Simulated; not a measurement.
Settings compared: Cd3Ge

Launch command:

```bash
dft run input.yaml --threads 1 --pin off --max-ram 2560MiB --backend cpu --events-out ev --progress --plain --runs-dir out
```

Input:

```yaml
crystal:
  lattice:
    - [4.488057, 0.0, 0.0]
    - [0.0, 4.488057, 0.0]
    - [0.0, 0.0, 4.488057]
  atoms:
    - { symbol: Ge, position: [0.0, 0.0, 0.0] }
    - { symbol: Cd, position: [0.0, 0.5, 0.5] }
    - { symbol: Cd, position: [0.5, 0.0, 0.5] }
    - { symbol: Cd, position: [0.5, 0.5, 0.0] }
  symmetry: { tolerance: 0.0003 }
kpoints:
  mp_grid: { grid: [4, 4, 4], shift: [0, 0, 0] }
magnetization:
  spin_polarized: false
scf:
  occupations: { method: fermi_dirac }
hamiltonian:
  pseudopotentials: { kind: paw }
  xc: r2scan
basis:
  ecutwfc: 500
output:
  forces: true
  stress: true
  eigenvalues: true
```

Origin of the cell: a known structure type with other elements, at an estimated volume, so it need not be a known compound.

The smearing width isn't typed, so it takes its default of 0.1 eV.

Output of this run (shortened):

```
Pseudopotentials: kind: paw
Pseudopotential: Ge, paw, valence charge 14, recommended cutoff 500 eV (meta_gga), Ge.paw
Pseudopotential: Cd, paw, valence charge 20, recommended cutoff 500 eV (meta_gga), Cd.paw
Functional definition: r2SCAN
  exchange = r2scan_x(k0 = k0, k1 = k1, a1 = a1)
  correlation = r2scan_c
Crystal: 4 atoms, lattice volume = 90.401 Å³
Basis set: ecut = 500 eV, 2301 PW (Γ), exchange–correlation on 144×144×144 points (64 copies of the dense FFT grid, shifted against one another)
Bands: 45, of which v1, the nominal top of the filled ones, is band 37 counted from 1 (36 counted from 0)
Symmetry: 48 space group operations
Space group: Pm-3m (ITA 221), of the structure as read, at distance tolerance 1.3e-3 Å
[… 7 lines left out …]
Initial density: superposition of atomic densities (neutral atoms: chi_scale 0, normalization atom), corrected by the library's trained network
Functional: x = r2scan, c = r2scan; τ floored in thin density (d = 2e-4 eV/Å³)
SCF iter   1: F=—  HF=-29106.684442 eV  Δρ=6.41e-3  dr2=2.15e-2  dr2_τ=1.79e-2  defer=5
SCF iter   2: F=—  HF=-29106.698613 eV  Δρ=3.33e-3  dr2=5.45e-3  dr2_τ=7.80e-4  defer=7
SCF iter   3: F=—  HF=-29106.700638 eV  Δρ=1.41e-3  dr2=1.34e-3  dr2_τ=7.60e-5  defer=7
SCF iter   4: F=—  HF=-29106.701321 eV  Δρ=3.01e-4  dr2=9.79e-5  dr2_τ=3.97e-6  defer=7
SCF iter   5: F=—  HF=-29106.701410 eV  Δρ=1.26e-4  dr2=1.36e-5  dr2_τ=2.38e-7  defer=7
SCF iter   6: F=—  HF=-29106.701421 eV  Δρ=3.24e-5  dr2=1.07e-6  dr2_τ=2.74e-8  defer=7
SCF iter   7: F=-29106.701423 eV  HF=-29106.701422 eV  Δρ=6.37e-6  dr2=4.00e-8  dr2_τ=1.23e-9
SCF 1 converged in 7 iterations: F = -29106.701423 eV  dr2 = 4.00e-8
SCF converged after 7 iterations
Free energy (F): -29106.701423 eV
Harris-Foulkes:  -29106.701422 eV  (|F-HF|=2.97e-8)
Internal energy: -29106.640588 eV  (E = F + TS)
E sigma→0 (E₀):  -29106.671005 eV
Entropy (-TS):   -0.060834 eV (-15.209 meV/atom)
Fermi energy:    12.536906 eV
--- Per-component energies (eV) ---
  E_band       = -1474.043748
  E_kinetic    = 1624.173124
  E_local      = -11448.570390  (includes V_loc(G=0)·N_el)
  E_nonlocal   = 515.212448
  E_hartree    = 5290.346395
  E_xc         = -573.647592
  E_vxc        = -806.175521  (∫ρ·V_xc dr)
  E_paw        = -14344.553218  (= ΣΔE_a)
  E_vpaw       = -1996.041569  (= ΣTr[D̂ρ^β])
  E_aug_tail   = 0.000030  (compensation charges beyond the density's cutoff)
  E_vtau       = 56.657173  (kinetic-family band-sum trace: ∫τ·v_τ [+ j·A + Jᵃ·Aᵃ] dr)
  E_ewald      = -10166.821307
  E_core_change = -2.780078  (= ΣΔE_core)
  E_smearing   = -0.060834  (= −TS)
  Σ components = -29106.701423   (vs F -29106.701423, Δ=0.00e0)
--- Forces (eV/Å), atoms counted from 1 ---
  atom   1  Ge    -0.000000    -0.000000    -0.000000
  atom   2  Cd     0.000000     0.000000    -0.000000
  atom   3  Cd     0.000000    -0.000000    -0.000000
  atom   4  Cd     0.000000     0.000000     0.000000
  max |Σ_I F_I| component: 0.0 eV/Å
--- Stress (GPa, compression-positive) ---
       -2.817670       0.000000       0.000000
        0.000000      -2.817670       0.000000
       -0.000000       0.000000      -2.817670
  P = ⅓ Tr σ = -2.8177 GPa (-28.177 kbar)
```

The same input was run again with these changes:

1. `kpoints.mp_grid.shift` [0, 0, 0] → [0.5, 0.5, 0.5]; `basis.ecutwfc` 500 → "500 eV"
2. `magnetization` { spin_polarized: false } → { spin_polarized: true } (starts: random); `scf.algorithm` default → direct_min; typed moments: Ge1 4, Cd2 4, Cd3 4, Cd4 4
3. `hamiltonian.pseudopotentials` { kind: paw } → { kind: paw, source: jth }
4. `scf.convergence.dr2_threshold` default → 1.0e-14; `scf.max_iter` default → 80

```json
{"run": "base", "end": "converged", "SCF iterations": "7", "P (GPa)": "-2.82", "max force component (eV/Å)": "0.000", "moment (μB)": "–", "ΔE(σ→0) (meV/atom)": "0"}
{"run": "1", "end": "converged", "SCF iterations": "7", "P (GPa)": "-3.37", "max force component (eV/Å)": "0.000", "moment (μB)": "–", "ΔE(σ→0) (meV/atom)": "-44.62"}
{"run": "2", "end": "converged", "SCF iterations": "13", "P (GPa)": "-2.82", "max force component (eV/Å)": "0.000", "moment (μB)": "0.00", "ΔE(σ→0) (meV/atom)": "0.00"}
{"run": "3", "end": "input refused", "SCF iterations": "0", "P (GPa)": "–", "max force component (eV/Å)": "–", "moment (μB)": "–", "ΔE(σ→0) (meV/atom)": "–"}
{"run": "4", "end": "converged", "SCF iterations": "13", "P (GPa)": "-2.82", "max force component (eV/Å)": "0.000", "moment (μB)": "–", "ΔE(σ→0) (meV/atom)": "0.00"}
```

Energies are compared only where functional, datasets, charge and starting cell are the same.

Caveats of the base run: the k mesh is coarse if the cell is a metal.

Run 2: a starting moment was lost.

Time of the base run: 6.8 s on 1 thread of Arm Neoverse V1, on a shared host, peak memory 0.54 GiB, from the program's own first density.
